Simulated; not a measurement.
In plane-wave PAW LDA, Ge2Mo in the MoSi2 or CaC2 type structure (I4/mmm) relaxes to a = 3.276 Å, c = 8.127 Å. Against the elements it lies at -0.24 eV/atom, with no fitted shifts.

Electronic character: metallic (no gap).

An equation-of-state fit gives a bulk modulus of 188 GPa. The highest mode at Γ lies at 33.2 meV.

The workflow started from a Materials Project entry (that database holds measured and hypothetical structures alike); the Crystallography Open Database copy checked does not list it. COD files the formula under space group No. 62, so this cell is another polymorph or a model. Whether it is the stable phase at ambient conditions was not checked. The LDA relaxation kept the symmetry of its start; of distortions, only those at the zone centre were tested. The run is not spin-polarised. The references are the lowest solids computed at this level, not always the standard phases. Spin–orbit coupling is left out wherever it is not named.

Potentials: the later of the program's two PAW sets.
